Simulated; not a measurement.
Mg$_{2}$Ge (anti-fluorite) is sheared across one {100} plane: the third cell vector gains the shift, so faults repeat every 9.5 Å. The cut lies between planes 1.59 Å apart; the cell height is held.

```
CELL_PARAMETERS angstrom
      4.50033     0.00000     0.00000
      0.00000     4.50033     0.00000
      2.25017     2.25017     9.54665
ATOMIC_POSITIONS crystal
  Ge 0.00000 0.00000 0.91667
  Ge 0.33333 0.33333 0.25000
  Ge 0.66667 0.66667 0.58333
  Mg 0.91667 0.41667 0.08333
  Mg 0.25000 0.75000 0.41667
  Mg 0.58333 0.08333 0.75000
  Mg 0.41667 0.91667 0.08333
  Mg 0.75000 0.25000 0.41667
  Mg 0.08333 0.58333 0.75000
```

In-plane vectors a = (4.500, 0.000) Å, b = (0.000, 4.500) Å, area 20.25 Å². The shift is s times the vector a + b (length 6.364 Å), so s = 1 restores the start. The shift is rigid: no atom relaxes. γ = [E(shift) − E(0)] / area.

Calculation: PBEsol (plane waves to 420 eV, PAW, scalar-relativistic). k mesh 9×9×9 (Γ-centred), Fermi-Dirac smearing 0.05 eV. Energies are extrapolated to zero smearing. As the smearing reaches across the gap at some points, the k mesh leaves noise in γ, roughly 0.02 J/m² as judged from a few cases. Faults lie only 9.5 Å apart, and holding the cell height and the atoms raises γ above its relaxed value. Mg2Ge was relaxed with its symmetry unable to fall. γ is measured from zero shift. The last digit holds for this mesh only.

```csv
s,γ (J/m²)
0.000,0.00
0.083,withheld
0.167,0.99
0.250,1.51
0.333,1.43
0.417,1.08
0.500,0.93
0.583,1.08
0.667,1.43
0.750,1.51
0.833,0.99
0.917,withheld
```

Q: Fit a Fourier form (three harmonics of 1 − cos and sin) to the given rows and predict γ at s = 0.917.

A: Least squares on the 10 given rows: γ = (0.445)·[1 − cos(2πs)] + (0.516)·[1 − cos(4πs)] + (0.007)·[1 − cos(6πs)], in J/m²; root-mean-square residual 0.019 J/m². At 0.917 the fit gives 0.32 J/m²; the calculation gives 0.29 J/m², so the interpolation is off by 0.03 (+10.3 %). 

(The slope of γ gives the shear force per area between the displaced halves; near zero shift its curvature is an elastic stiffness.)
